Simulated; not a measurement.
MgO (wurtzite)

```yaml
crystal:
  lattice:
    - [3.30273, 0.00000, 0.00000]
    - [-1.65136, 2.86025, 0.00000]
    - [0.00000, 0.00000, 5.02087]
  atoms:
    - { symbol: Mg, position: [0.33333, 0.66667, 0.00375] }
    - { symbol: Mg, position: [0.66667, 0.33333, 0.50375] }
    - { symbol: O, position: [0.33333, 0.66667, 0.40085] }
    - { symbol: O, position: [0.66667, 0.33333, 0.90085] }
```

E(V) scan at fixed shape, V₀ the volume above. The atoms relax within the cell's symmetry.

These are PBEsol (plane waves to 420 eV, PAW, scalar-relativistic) values and carry that method's errors. k mesh 11×11×7 (Γ-centred), Fermi-Dirac smearing 0.05 eV. E stands for the smeared free energy. With the shape held, the modulus is that of even scaling; a crystal free to change shape is softer. MgO was relaxed with its symmetry unable to fall. This structure of MgO comes from the Materials Project and wasn't matched to a measured cell, so whether it has been observed is unchecked; the measured ambient cells at hand have space group No. 225. ΔE is measured from the relaxed starting cell.

```json
[
 {"V (Å³/atom)": "10.672", "ΔE (meV/atom)": "53.0"},
 {"V (Å³/atom)": "10.909", "ΔE (meV/atom)": "32.7"},
 {"V (Å³/atom)": "11.146", "ΔE (meV/atom)": "17.7"},
 {"V (Å³/atom)": "11.383", "ΔE (meV/atom)": "7.6"},
 {"V (Å³/atom)": "11.620", "ΔE (meV/atom)": "1.9"},
 {"V (Å³/atom)": "11.858", "ΔE (meV/atom)": "0.0"},
 {"V (Å³/atom)": "12.095", "ΔE (meV/atom)": "1.7"},
 {"V (Å³/atom)": "12.332", "ΔE (meV/atom)": "6.6"},
 {"V (Å³/atom)": "12.569", "ΔE (meV/atom)": "14.5"},
 {"V (Å³/atom)": "12.806", "ΔE (meV/atom)": "24.9"},
 {"V (Å³/atom)": "13.043", "ΔE (meV/atom)": "37.7"}
]
```

Question: What is the fitted pressure derivative B₀′?

Answer: 4.1.

Question: What bulk modulus at fixed cell shape B₀ follows from a third-order Birch-Murnaghan fit?

Answer: 120 GPa. Check by three points about V = 11.858 Å³/atom, step 0.237: d²E/dV² ≈ (1.9 − 2·0.0 + 1.7) meV / 0.237² = 0.0640 eV/Å⁶, and V·d²E/dV² × 160.2 = 122 GPa.

(A scan under strain: stresses follow from slopes of the energy per volume, elastic moduli from its curvatures.)
